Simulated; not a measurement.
One crystal and one scan (frozen-phonon scan) at two levels, PBEsol (plane waves to 420 eV, PAW, scalar-relativistic) and PBE (plane waves to 420 eV, PAW, scalar-relativistic), each from its own relaxed cell and on its own mesh. The cell shown is that of PBEsol.

Relaxed hypothetical Ag (simple cubic):

```
Ag
1.0
    5.36915     0.00000     0.00000
    0.00000     2.68457     0.00000
    0.00000     0.00000     2.68457
Ag
2
Cartesian
  0.00000   0.00000   0.00000
  2.68457   0.00000   0.00000
```

A phonon eigenvector at X = (0.5, 0.0, 0.0) is frozen into this cell: atom i moves by Q times the vector below, so Q is the largest atomic displacement, in Å. The cell is held. (q is in reciprocal vectors of the primitive cell; the cell shown is doubled to hold the pattern.)

| atom | x | y | z |
|---|---|---|---|
| Ag1 | 1.000 | 0.000 | 0.000 |
| Ag2 | -1.000 | 0.000 | 0.000 |

Ag was placed on the given prototype; in this space group it isn't among the measured cells at hand, so it is a hypothetical phase, unless it forms under other conditions; the measured ambient cells at hand have space group No. 225. Ag was relaxed with its symmetry unable to fall. With partly filled bands, energies and forces of such displacements shift with the k mesh and the smearing. Percentages come from the unrounded values. Both scans cover Q from -0.100 to 0.100 Å.

Results of PBEsol:

```
Property                                                                                                                                          Result
----------------------------------------------------------------------------------------  --------------------------------------------------------------
Lattice constant a (Å)                                                                                                                             2.685
Energy at Q = 0.100 Å (meV/cell)                                                                                                                     147
Harmonic wavenumber from the curvature (finite differences) (cm⁻¹ (negative: imaginary))                                                             186
Space group of the distorted cell                                                                                   P4/mmm (No. 123), lowered from Pm-3m
Symmetry of the curve                                                                                                      even: the same for both signs
Shape of the curve                                                                        a single well with its minimum at or next to zero displacement
```

Problem. What does PBE give for the same quantities?

Solution. 
```tsv
quantity	PBE	PBEsol − PBE
Lattice constant a (Å)	2.750	-0.065 (-2.4 %)
Energy at Q = 0.100 Å (meV/cell)	116	+31 (+27 %)
Harmonic wavenumber from the curvature (finite differences) (cm⁻¹ (negative: imaginary))	164	+22 (+13 %)
```

PBEsol gives the higher value for: energy at Q = 0.100 Å; harmonic wavenumber from the curvature. PBEsol gives the lower value for: lattice constant a. Both give the same space group of the distorted cell: P4/mmm (No. 123), lowered from Pm-3m.

(A displaced cell: forces are minus the slopes of the energy, force constants its curvatures, and phonons follow from these.)
